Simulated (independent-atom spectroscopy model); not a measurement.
Calculated thin-foil intensities (RBEB ionisation, xraylib yields and rates) for an ideal detector. Only a fixed set of main lines is modelled (Kα, Kβ; from Sc Lℓ, Lη, Lα, Lβ1-4,6,15, Lγ1-3; from Gd Mα and Mβ, which are rough), and Siegbahn partners within 80 eV are merged at their weighted mean. Lines under 0.5 % are left out. Conditions: 80 keV beam, spectrum up to 40 keV.

Task: Which composition gives this spectrum?

| energy (keV) | relative intensity |
| --- | --- |
| 0.957 | 5.2 |
| 0.984 | 2.1 |
| 1.098 | 100.0 |
| 1.125 | 45.5 |
| 1.193 | 5.6 |
| 2.050 | 67.1 |
| 2.127 | 31.2 |
| 8.266 | 1.7 |
| 9.243 | 73.5 |
| 9.362 | 3.5 |
| 9.443 | 31.1 |
| 10.263 | 10.3 |
| 10.854 | 1.6 |
| 11.071 | 12.3 |
| 11.235 | 1.9 |
| 11.248 | 6.4 |
| 12.942 | 2.4 |

In this model the signal per atom, relative to the largest, is 0.639 for the peak at 1.098, 1.00 for the peak at 2.050.

A. Ga₃Pt₂
B. Ga₃Pt₅
C. Ga₇Pt₃
D. GaPt

Result: C. Assignments: 0.957 Ga Lℓ, 0.984 Ga Lη, 1.098 Ga Lα1,2, 1.125 Ga Lβ1, 1.193 Ga Lβ3,4, 2.050 Pt Mα1,2, 2.127 Pt Mβ, 8.266 Pt Lℓ, 9.243 Ga Kα1,2, 9.362 Pt Lα2, 9.443 Pt Lα1, 10.263 Ga Kβ1,3, 10.854 Pt Lβ4, 11.071 Pt Lβ1, 11.235 Pt Lβ3, 11.248 Pt Lβ2,15, 12.942 Pt Lγ1. Intensity over signal per atom gives Ga 100.0/0.639 ≈ 160, Pt 67.1/1.00 ≈ 67, in the ratio 7 : 3.
